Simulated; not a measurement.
## Ta5F2 and its competing phases

Theory: DFT PBE, scalar-relativistic, plane waves, PAW. All cells share a 420 eV cutoff and Γ-centred k meshes spaced about 0.3 Å⁻¹ or finer (0.25 for metals, 2π included). No spin polarisation.

Formation energies are uncorrected and refer to the elements' standard structures at the same level (F₂ as a molecule).

These are static total energies at zero pressure. No dispersion correction is applied, so the spacing and binding between layers, chains or molecules are poorly described (TaF5 C2/m). Spin–orbit coupling, which can matter for Ta, is left out. In Ta5F2 I4/mmm an odd number of electrons in the primitive cell allows no gap without spin; a larger cell or a magnetic state could open one. A magnetic state wasn't ruled out in cells without spin, among them Ta5F2 I4/mmm.

The competitors are the elements and 2 reference phases of this chemical system (from databases or known types: TaF3, TaF5), relaxed at the same level; other known phases may be missing.

The candidate was reached from: a cell proposed by chemical analogy.

```cif
data_structure
_symmetry_space_group_name_H-M 'P 1'
_symmetry_Int_Tables_number 1
_cell_length_a 13.3459
_cell_length_b 13.3459
_cell_length_c 13.3459
_cell_angle_alpha 166.034
_cell_angle_beta 166.034
_cell_angle_gamma 19.800
_cell_volume 138.44
loop_
_atom_site_label
_atom_site_type_symbol
_atom_site_fract_x
_atom_site_fract_y
_atom_site_fract_z
_atom_site_occupancy
Ta1 Ta 0.12982 0.12982 0.00000 1
Ta2 Ta 0.87018 0.87018 0.00000 1
Ta3 Ta 0.56520 0.56520 0.00000 1
Ta4 Ta 0.43479 0.43479 0.00000 1
Ta5 Ta 0.00000 0.00000 0.00000 1
F1 F 0.20095 0.20095 0.00000 1
F2 F 0.79905 0.79905 0.00000 1
```

The lowest competing mixture at this composition:

| phase | space group | source | share of atoms | ΔE_f (eV/atom) |
| --- | --- | --- | --- | --- |
| Ta | - | element | 0.6571 | -0.0011 |
| TaF5 | C2/m (No. 12) | Materials Project | 0.3429 | -3.235 |

The lowest database cell of Ta (-0.0011) lies slightly below the reference, hence the non-zero entry.

**Question.** What are the hull's energy here, the candidate's formation energy and its margin?

**Answer.** The hull lies at -1.110 eV/atom, the weighted sum of the last column. The candidate has -0.833 eV/atom, which is 0.28 eV/atom above it. The candidate matches no cell in the subsets of the Crystallography Open Database and the Materials Project at hand. The margin is far too high for a likely synthesis.
